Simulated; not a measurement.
PdI2:
Space group Pnnm (No. 58); a = 7.788 Å, b = 8.205 Å, c = 3.893 Å, α = 90.00°, β = 90.00°, γ = 90.00°

```csv
atom,site,symmetry,x,y,z
Pd,2a,..2/m,0.0000,0.0000,0.0000
I,4g,..m,0.3355,0.3499,0.0000
```

Relaxed at zero pressure with PBE (plane waves, PAW).

Q: The volume is lowered by 6 % and shape and atoms relax at that volume. What pressure results, and how do the axes share the change?

A: 0.2 GPa; a -3.2 %, b -3.0 %, c 0.2 %; the energy rises by 1 meV/atom.

Q: Give the new structure.

A: 
Space group Pnnm (No. 58); a = 7.5347 Å, b = 7.9576 Å, c = 3.8997 Å, α = β = γ = 90.00°

```
atom  site  symmetry       x       y       z
----  ----  --------  ------  ------  ------
Pd      2a     ..2/m  0.0000  0.0000  0.0000
I       4g       ..m  0.3286  0.3464  0.0000
```

The phase is kept; no other phase was compared at this pressure.

The workflow started from a Materials Project entry (that database holds measured and hypothetical structures alike); the Crystallography Open Database copy checked does not list it. COD files the formula under space group No. 14. Its standing as an ambient phase is unchecked. The PBE relaxation kept the symmetry of its start; its stability against distortions is not shown here. No spin polarisation was allowed. A crystal of weakly bound chains computed without a dispersion correction: the cell and the soft elastic constants depend strongly on that. Scalar-relativistic: spin–orbit coupling is off unless named, which matters more the heavier the elements.

Potentials: the later of the program's two PAW sets.
